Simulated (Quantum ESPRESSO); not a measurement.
Field gradients of ZrCl2 from a PBE PAW density (pw.x of a modified build of Quantum ESPRESSO, JTH datasets) with the all-electron reconstruction of Petrilli and co-workers, 25 Ha, k-mesh 8×8×8 through Γ:

```yaml
crystal:
  lattice:
    - [1.70241, 0.98288, 6.65893]
    - [-1.70241, 0.98288, 6.65893]
    - [0.00000, -1.96577, 6.65893]
  atoms:
    - { symbol: Zr, position: [0.00007, 0.00007, 0.00007] }
    - { symbol: Cl, position: [0.41911, 0.41911, 0.41911] }
    - { symbol: Cl, position: [0.24771, 0.24771, 0.24771] }
```
Geometry: a computed entry of the Materials Project; it was not checked against measured cells. It is ZrCl2 in R3m; whether this form has been observed was not checked. Stability against distortions was not tested. The run has no spin polarisation.

Vzz is the sum of three terms, each taken along its main axis: the smooth valence density, the ions (nucleus and frozen core) with the augmentation charges of all other spheres, and the all-electron minus smooth density in the atom's own sphere. The split hangs on the datasets.  Cores are frozen. Against all-electron runs on small test molecules, this scheme's |Vzz| missed by −3 to −9 % on Cl. Zr had no test against all-electron runs.

```csv
site,smooth valence density,ions and other spheres,own sphere,Vzz (a.u.)
Zr (atom 1),0.160,-0.172,(withheld),(withheld)
Cl1 (atom 2),-0.030,0.036,(withheld),(withheld)
Cl2 (atom 3),-0.030,0.037,(withheld),(withheld)
```

Problem. Some entries are withheld; supply them.

Solution. 
- Zr (atom 1), own sphere: 0.302
- Zr (atom 1), Vzz (a.u.): 0.291
- Cl1 (atom 2), own sphere: 0.047
- Cl1 (atom 2), Vzz (a.u.): 0.053
- Cl2 (atom 3), own sphere: 0.044
- Cl2 (atom 3), Vzz (a.u.): 0.050
